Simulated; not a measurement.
Computed with an electronic-structure code, DFT PBE, scalar-relativistic, plane waves, PAW. All cells share a 420 eV cutoff and Γ-centred k meshes spaced about 0.3 Å⁻¹ or finer (0.25 for metals, 2π included). No spin polarisation.

The zero of energy is the elements' standard structures at the same level (F₂ as a molecule); no fitted shifts are applied.

Temperature and zero-point effects are left out. These runs have no spin–orbit coupling, which can matter for Hf. Kohn–Sham gaps at this level usually fall short of measured ones.

The competitors are the elements and 1 reference phase of this chemical system (from databases or known types: HfF4), relaxed at the same level; other known phases may be missing.

Question: Propose a crystal containing Hf and F that lies within 0.1 eV/atom of the hull of database phases or under it, with a gap near 6.2 eV.

Answer: HfF4, space group R3m (No. 160), at -3.676 eV/atom against the elements, with a gap of 6.20 eV on its mesh. Hf has 1 F at 1.93 Å and 6 F at 2.09–2.13 Å; around F on a site of symmetry 3m lies 1 Hf at 1.93 Å; F on a site of symmetry m has 2 Hf at 2.09–2.13 Å.

```xyz
5
Lattice="3.1316 1.8080 1.9180 -3.1316 1.8080 1.9180 0.0000 -3.6160 1.9180" Properties=species:S:1:pos:R:3 pbc="T T T"
Hf    0.0000    0.0000    5.2805
F     0.0000    0.0000    3.3530
F     0.0000   -1.5800    0.9564
F     1.3683    0.7900    0.9564
F    -1.3683    0.7900    0.9564
```

The lowest competing phase:

```tsv
phase	space group	source	share of atoms	ΔE_f (eV/atom)
HfF4	C2/c (No. 15)	Materials Project	1.0000	-3.710
```

The candidate lies 34 meV/atom above it. The candidate matches no cell in the subsets of the Crystallography Open Database and the Materials Project at hand. Such a margin is small enough for a metastable phase. Phonons aren't part of this comparison. Other answers may fit too; this one was computed.
